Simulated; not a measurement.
Relaxed-ion elastic tensor of CoSi₂ in space group P6/mmm (No. 191; Co on 1a, Si on 2d) in GPa (Voigt order), PBEsol in a plane-wave PAW code; density 5.25 g/cm³, 12.14 Å³ per atom.

```
  132    246   93.3    0.0    0.0    0.0
  246    132   93.3    0.0    0.0    0.0
 93.3   93.3    334    0.0    0.0    0.0
  0.0    0.0    0.0  -84.0    0.0    0.0
  0.0    0.0    0.0    0.0  -84.0    0.0
  0.0    0.0    0.0    0.0    0.0  -56.7
```

Task: Is the crystal mechanically stable?

Result: No: the smallest eigenvalue of C is -113 GPa.

The cell is a constructed one: a structure type filled with these elements; neither database checked (COD, Materials Project) lists it. It is not the phase usual at ambient conditions (space group No. 225). The PBEsol relaxation kept the symmetry of its start. At this level the phase is dynamically unstable (imaginary phonons). The workflow began spin-polarised and lost its moments. The cell computed holds one magnetic atom, so no antiferromagnetic order was within reach. As this level gives no gap, shear constants depend on the k-mesh and smearing (Fermi–Dirac, 0.1 eV here).

Potentials: the earlier of the program's two PAW sets. The files were generated under PBE; for other functionals the program regenerates the frozen cores, and for LDA and PBEsol the local potential too.
